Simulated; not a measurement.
An unnamed-code run. Input:

Unnamed-code input:
```yaml
crystal:
  lattice:
    - [0.0, 2.6221390193, 2.6221390193]
    - [2.6221390193, 0.0, 2.6221390193]
    - [2.6221390193, 2.6221390193, 0.0]
  atoms:
    - { symbol: Pt, position: [0.0, 0.0, 0.0] }
    - { symbol: Mo, position: [0.5, 0.5, 0.5] }
kpoints:
  mp_grid: { grid: [13, 13, 13] }
basis: { xc_grid: 2 }
hamiltonian:
  xc: pbe
  pseudopotentials: { kind: paw }
scf:
  occupations: { method: gaussian, width: 0.1 }
relax:
  f_tol: 0.01
  max_steps: 60
  cell: { stress_tol: 0.015 }
output: { eigenvalues: true }
```

Output (shortened):

```
Relaxation: its limit of steps is 60 (relax.max_steps)
Pseudopotentials: kind: paw
Pseudopotential: Pt, paw, valence charge 18
Pseudopotential: Mo, paw, valence charge 14
Functional definition: PBE
Crystal: 2 atoms, lattice volume = 36.058 Å³
Basis set: ecut = 420 eV, 725 PW (Γ), exchange–correlation on 50×50×50 points (8 copies of the dense FFT grid, shifted against one another)
Bands: 20, of which v1, the nominal top of the filled ones, is band 16 counted from 1 (15 counted from 0)
Symmetry: 48 space group operations
Space group: Fm-3m (ITA 225), of the structure as read, at distance tolerance 3.3e-5 Å
k-points: 84 of 2197
Initial wavefunctions: pseudopotential atomic-orbital guess
Eigensolver: davidson
Functional: x = pbe(κ = 0.804, μ = 0.2195149727645171), c = pbe(β = 0.06672455060314922)
SCF iter   1: F=—  HF=-17477.618605 eV  |F-HF|=—  |Δ(HF+E_count)|=         —  Δρ=1.00e-2  dr2=5.43e-2  ethr=1.77e-3  ⟨swp⟩=5.0  Hψ=6880  notcnv=0
all-band conjugate gradients solve this SCF's bands
preconditioner: auto → Kerker (q_TF=auto, 2.675 Å⁻¹)
SCF iter   2: F=—  HF=-17477.614351 eV  |F-HF|=—  |Δ(HF+E_count)|=   4.25e-3  Δρ=5.43e-3  dr2=1.51e-2  ethr=1.70e-4  ⟨swp⟩=1.0  Hψ=2352  notcnv=0
SCF iter   3: F=—  HF=-17477.612195 eV  |F-HF|=—  |Δ(HF+E_count)|=   2.16e-3  Δρ=8.44e-4  dr2=2.44e-4  ethr=4.71e-5  ⟨swp⟩=1.9  Hψ=1882  notcnv=0
SCF iter   4: F=—  HF=-17477.612202 eV  |F-HF|=—  |Δ(HF+E_count)|=   7.11e-6  Δρ=2.00e-4  dr2=1.36e-5  ethr=7.61e-7  ⟨swp⟩=2.2  Hψ=2207  notcnv=0
SCF iter   5: F=—  HF=-17477.612205 eV  |F-HF|=—  |Δ(HF+E_count)|=   2.39e-6  Δρ=4.25e-5  dr2=5.00e-7  ethr=4.24e-8  ⟨swp⟩=1.9  Hψ=1986  notcnv=0
SCF iter   6: F=-17477.612205 eV  HF=-17477.612205 eV  |F-HF|=3.84e-9  |Δ(HF+E_count)|=   2.03e-7  Δρ=7.30e-6  dr2=1.86e-8  ethr=3.13e-10  ⟨swp⟩=5.4  Hψ=6708  notcnv=0
SCF 1 converged in 6 iterations: F = -17477.612205 eV  dr2 = 1.86e-8
relax step   1: F+E_penalty+E_count = -17477.61220501 eV  Δ(F+E_penalty+E_count) = +0.000e0 eV  max|allowed force component| = 0.0 eV/Å  Δτ_max = 0.0000 Å  P = -0.007 GPa  Ω = 36.058 Å³  (6 SCF iters, dr2 threshold 1.00e-7 eV, accepted)
Crystal: 2 atoms, lattice volume = 36.058 Å³
Initial density: handed on by an earlier stage of this run
Initial wavefunctions: pseudopotential atomic-orbital guess (no wavefunctions were taken with the density)
iter 1 solved again at ethr=4.02e-8 eV; its pass at ethr=3.10e-3 eV (dr2=1.29e-5 eV) is discarded
SCF iter   1: F=—  HF=-17477.612205 eV  |F-HF|=—  |Δ(HF+E_count)|=         —  Δρ=7.37e-6  dr2=2.05e-8  ethr=4.02e-8  ⟨swp⟩=3.2  Hψ=11400  notcnv=0
preconditioner: auto → Kerker (q_TF=auto, 2.675 Å⁻¹)
SCF iter   2: F=—  HF=-17477.612205 eV  |F-HF|=—  |Δ(HF+E_count)|=   1.50e-7  Δρ=4.69e-6  dr2=6.80e-9  ethr=6.41e-11  ⟨swp⟩=2.2  Hψ=2823  notcnv=0
SCF iter   3: F=—  HF=-17477.612205 eV  |F-HF|=—  |Δ(HF+E_count)|=   2.51e-9  Δρ=7.57e-7  dr2=1.65e-10  ethr=2.12e-11  ⟨swp⟩=2.0  Hψ=2161  notcnv=0
SCF iter   4: F=—  HF=-17477.612205 eV  |F-HF|=—  |Δ(HF+E_count)|=  5.82e-11  Δρ=1.77e-7  dr2=8.86e-12  ethr=1.00e-12  ⟨swp⟩=1.3  Hψ=1713  notcnv=0
iter 5 did not close the SCF: its close was put off for the readings that it lacked (scf_convergence_deferred on its scf_iter line)
SCF iter   5: F=-17477.612205 eV  HF=-17477.612205 eV  |F-HF|=0.00e0  |Δ(HF+E_count)|=    0.00e0  Δρ=3.96e-8  dr2=7.28e-13  ethr=1.00e-12  ⟨swp⟩=1.0  Hψ=1680  notcnv=0
iter 6 did not close the SCF: its close was put off for the readings that it lacked (scf_convergence_deferred on its scf_iter line)
SCF iter   6: F=-17477.612205 eV  HF=-17477.612205 eV  |F-HF|=3.64e-12  |Δ(HF+E_count)|=  3.64e-12  Δρ=1.14e-8  dr2=3.64e-14  ethr=1.00e-12  ⟨swp⟩=1.0  Hψ=1680  notcnv=0
iter 7 did not close the SCF: its close was put off for the readings that it lacked (scf_convergence_deferred on its scf_iter line)
SCF iter   7: F=-17477.612205 eV  HF=-17477.612205 eV  |F-HF|=1.46e-11  |Δ(HF+E_count)|=    0.00e0  Δρ=2.87e-9  dr2=3.02e-15  ethr=1.00e-12  ⟨swp⟩=1.0  Hψ=1680  notcnv=0
iter 8 did not close the SCF: its close was put off for the readings that it lacked (scf_convergence_deferred on its scf_iter line)
SCF iter   8: F=-17477.612205 eV  HF=-17477.612205 eV  |F-HF|=7.28e-12  |Δ(HF+E_count)|=  7.28e-12  Δρ=1.11e-9  dr2=4.19e-16  ethr=1.00e-12  ⟨swp⟩=1.0  Hψ=1680  notcnv=0
SCF iter   9: F=-17477.612205 eV  HF=-17477.612205 eV  |F-HF|=1.09e-11  |Δ(HF+E_count)|=    0.00e0  Δρ=2.65e-10  dr2=2.94e-17  ethr=1.00e-12  ⟨swp⟩=1.7  Hψ=3934  notcnv=0
SCF 2 converged in 9 iterations: F = -17477.612205 eV  dr2 = 2.94e-17
relax step   2: F+E_penalty+E_count = -17477.61220502 eV  Δ(F+E_penalty+E_count) = -8.818e-9 eV  max|allowed force component| = 0.0 eV/Å  Δτ_max = 0.0000 Å  P = -0.007 GPa  Ω = 36.058 Å³  stress off target by 6.68e-3 GPa  SCF on the basis re-selected at this cell (its energy is not comparable with the rows above)  (9 SCF iters)
basis re-selected at this cell: Δ(F+E_penalty+E_count) = -8.818e-9 eV, ΔP = +0.000 GPa vs the last step
the relaxation is at rest under the 48 symmetry operations that the run kept from its start: a minimum is not shown …
SCF converged after 9 iterations
Stability not checked (too_few_readings)
Free energy (F): -17477.612205 eV
Harris-Foulkes:  -17477.612205 eV  (|F-HF|=1.09e-11)
Internal energy: -17477.592975 eV  (E = F + TS)
E sigma→0 (E₀):  -17477.602590 eV
Entropy (-TS):   -0.019230 eV (-9.615 meV/atom)
Fermi energy:    18.651010 eV
--- Per-component energies (eV) ---
  E_band       = -314.569505
  E_kinetic    = 1076.996954
  E_local      = -2770.310237  (includes V_loc(G=0)·N_el)
  E_nonlocal   = 342.374522
  E_hartree    = 1000.471781
  E_xc         = -444.156453
  E_vxc        = -530.272105  (∫ρ·V_xc dr)
  E_paw        = -12655.794610  (= ΣΔE_a)
  E_vpaw       = -434.302444  (= ΣTr[D̂ρ^β])
  E_aug_tail   = 0.000244  (compensation charges beyond the density's cutoff)
  E_ewald      = -4027.175175
  E_smearing   = -0.019230  (= −TS)
  E_closure    = 0.000000  (closes the sum)
  Σ components = -17477.612205   (vs F -17477.612205, Δ=0.00e0)
  [band-id]    e_kinetic+e_local+e_nonlocal+2·e_hartree+e_vxc+e_vpaw+e_augmentation_tail = -314.569505   (vs E_band -314.569505, Δ=-2.60e-9)
--- Forces (eV/Å), atoms counted from 1 ---
  atom   1  Pt     0.00000000     0.00000000     0.00000000
  atom   2  Mo     0.00000000     0.00000000     0.00000000
  max |Σ_I F_I| component: 0.0 eV/Å
--- Stress (GPa, compression-positive) ---
       -0.006684       0.000000       0.000000
        0.000000      -0.006684       0.000000
        0.000000       0.000000      -0.006684
  P = ⅓ Tr σ = -0.0067 GPa (-0.067 kbar)
  The stress holds the Pulay correction. Without it, at fixed plane waves, as pw.x and ABINIT print it: P = -0.0618 GPa
  The stress includes an estimate of the error left by incomplete SCF convergence (largest component 0.0000 GPa).
--- Band table (eV; the first three rows and the last of 84) ---
  k-point 0: bands = ["-80.3231", "-42.9430", "-34.5434", "-34.5434", "-34.5434", "-16.9600", "-16.9600", "-16.9600", "10.5178", "12.8794", "12.8794", "13.5141", "13.5141", "13.5141", "20.0883", "20.0883", "20.0883", "22.1209", "22.1209", "26.9304"]
  k-point 1: bands = ["-80.3230", "-42.9430", "-34.5435", "-34.5435", "-34.5435", "-16.9657", "-16.9619", "-16.9619", "10.6485", "12.9519", "12.9519", "13.5232", "13.5834", "13.5834", "19.9649", "20.0122", "20.0122", "21.8214", "21.8214", "27.1176"]
  k-point 2: bands = ["-80.3230", "-42.9428", "-34.5439", "-34.5437", "-34.5437", "-16.9815", "-16.9672", "-16.9672", "11.0320", "13.1661", "13.1661", "13.5581", "13.7868", "13.7868", "19.6135", "19.7768", "19.7768", "21.0847", "21.0847", "26.4574"]
  k-point 83: bands = ["-80.3226", "-42.9375", "-34.5549", "-34.5541", "-34.5445", "-17.0149", "-17.0044", "-17.0027", "13.5821", "13.6467", "13.8458", "14.0067", "15.2669", "15.9438", "17.5097", "18.6139", "18.8254", "19.1783", "21.0226", "21.7783"]
  band table: 20 of 20 bands, residual norms ≤ 1.0e-3 eV
--- Relaxed structure (1 steps of the walk, 1 accepted, 1 SCFs on fresh bases) ---
  F+E_penalty+E_count = -17477.61220502 eV   max|allowed force component| = 0.0 eV/Å   (the final SCF, on the basis selected at the relaxed cell)
to start a new deck from the relaxed geometry:
  cell:  # Å, volume = 36.0576 Å³
    - [0.0, 2.6221390193, 2.6221390193]
    - [2.6221390193, 0.0, 2.6221390193]
    - [2.6221390193, 2.6221390193, 0.0]
  atoms:
    - { symbol: Pt, position: [0.0, 0.0, 0.0] }
    - { symbol: Mo, position: [0.49999999999999994, 0.49999999999999994, 0.49999999999999994] }
```

Cost: very roughly 10 core-seconds on shared cores.

The start of the workflow was typed in or built on a structure type; neither database checked (COD, Materials Project) lists it. Whether it is the stable phase at ambient conditions was not checked. The PBE relaxation kept the symmetry of its start; whether a distortion lowers the energy is not shown. The run is not spin-polarised. Its formation energy is positive at this level, so the cell may be metastable or incomplete. Scalar-relativistic: spin–orbit coupling is off unless named, which matters more the heavier the elements.

Potentials: the later of the program's two PAW sets.

The unnamed code is a plane-wave DFT program.
